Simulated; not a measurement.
**Relaxation of MgAl2Sn**

These are results of DFT PBE, scalar-relativistic, plane waves, PAW, not measurements. (420 eV cutoff, 8×8×8 k-mesh, Gaussian smearing of 0.10 eV, no spin polarisation)

What was changed: 4 of 6 Mg sites taken by Al, cell and atoms relaxed.

Command:

```bash
dft run input.yaml --threads 1 --pin off --max-ram 2560MiB --backend cpu --events-out ev --progress --plain --runs-dir out
```

Input:

```yaml
crystal:
  lattice:
    - [-4.3532778343, 4.3532778343, 0.0]
    - [0.0, 4.3532778343, -4.3532778343]
    - [-4.3532778343, 0.0, -4.3532778343]
  atoms:
    - { symbol: Mg, position: [0.5, 0.0, 0.0] }
    - { symbol: Al, position: [0.0, 0.5, 0.5] }
    - { symbol: Al, position: [0.0, 0.0, 0.5] }
    - { symbol: Al, position: [0.5, 0.5, 0.0] }
    - { symbol: Mg, position: [0.5, 0.0, 0.5] }
    - { symbol: Al, position: [1.0, 0.5, 0.0] }
    - { symbol: Sn, position: [0.0, 0.0, 0.0] }
    - { symbol: Sn, position: [0.5, 0.5, 0.5] }
basis:
  ecutwfc: 420
kpoints:
  mp_grid: { grid: [8, 8, 8] }
hamiltonian:
  xc: pbe
scf:
  occupations: { method: gaussian, width: 0.1 }
output:
  forces: true
  stress: true
  eigenvalues: true
relax:
  adjacent_minimum: "off"
  f_tol: 0.015
  max_steps: 60
  cell: { stress_tol: 0.15 }
```

F is the free energy. Steps run on the plane waves of an earlier cell, but the last one, and at times one on the way, on a freshly chosen basis, so a repeated geometry can differ a little in energy.

Steps:

```json
{"step": "1", "F − F(1) (eV)": "0.0000", "largest force component (eV/Å)": "0.000", "V (Å³/atom)": "20.625", "P (GPa)": "-0.08"}
{"step": "2", "F − F(1) (eV)": "-0.0070", "largest force component (eV/Å)": "0.000", "V (Å³/atom)": "20.581", "P (GPa)": "0.01"}
{"step": "3", "F − F(1) (eV)": "-0.0096", "largest force component (eV/Å)": "0.000", "V (Å³/atom)": "20.604", "P (GPa)": "-0.06"}
{"step": "4", "F − F(1) (eV)": "-0.0097", "largest force component (eV/Å)": "0.000", "V (Å³/atom)": "20.604", "P (GPa)": "-0.06"}
```

Relaxed structure:

```
CELL_PARAMETERS angstrom
-4.38577 4.28498 -0.04108
-0.04108 4.28498 -4.38577
-4.42686 0.00000 -4.42686
ATOMIC_POSITIONS crystal
Mg 0.50000 0.00000 0.00000
Al 0.00000 0.50000 0.50000
Al 0.00000 0.00000 0.50000
Al 0.50000 0.50000 0.00000
Mg 0.50000 0.00000 0.50000
Al 0.00000 0.50000 0.00000
Sn 0.00000 0.00000 0.00000
Sn 0.50000 0.50000 0.50000
```

Symmetry: Imma, No. 74, orthorhombic system. Conventional cell: a = 6.261 Å, b = 8.570 Å, c = 6.144 Å, α = 90.00°, β = 90.00°, γ = 90.00°. Mg (site symmetry 2/m) has 4 Sn at 3.07 Å and 6 Al at 3.07 Å and 2 Mg at 3.13 Å as nearest neighbours. Al (site symmetry 2/m) is surrounded by 4 Sn at 3.07 Å and 6 Al at 3.07 to 3.13 Å and 2 Mg at 3.07 Å. Around Al (site symmetry 2/m) lie 4 Al at 3.07 Å and 4 Mg at 3.07 Å and 4 Sn at 3.07 to 3.13 Å. Sn (site symmetry 2/m) is surrounded by 4 Mg at 3.07 Å and 8 Al at 3.07 to 3.13 Å.

The run converged. It took 2.1 min on 1 thread of Arm Neoverse V1, on a shared host, peak memory 0.71 GiB.